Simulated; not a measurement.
C (diamond, space group No. 227) at seven volumes, PBE+D3(BJ) in a plane-wave PAW code, scaled uniformly. One row is withheld.

| V (Å³/atom) | P (GPa) | gap on the k-mesh (eV) |
|---|---|---|
| 5.119 | ? | ? |
| 5.287 | 30.62 | 4.31 |
| 5.456 | 14.23 | 4.23 |
| 5.625 | 0.00 | 4.17 |
| 5.794 | -12.36 | 4.11 |
| 5.962 | -23.09 | 4.05 |
| 6.131 | -32.41 | 3.99 |

Q: Fit the shown pressures and predict the withheld one.

A: P = (3/2)B₀(x^(7/2) − x^(5/2))[1 + (3/4)(B′ − 4)(x − 1)] with x = (V₀/V)^(2/3). Least squares on the six rows gives V₀ = 5.625 Å³/atom, B₀ = 441 GPa, B′ = 3.68. At V = 5.119, x = 1.0649 and P = 49.42 GPa. The run itself gave 49.50 GPa.

Q: Do the same for the gap.

A: A parabola in y = ln(V/V₀) gives E_g = 4.17 + (-2.1)y + (1)y² eV; at y = -0.0943 that is 4.38 eV. The run gave 4.38 eV.

Space group Fd-3m (diamond). Symmetry was held in the PBE+D3(BJ) relaxation.

Potentials: the later of the program's two PAW sets.
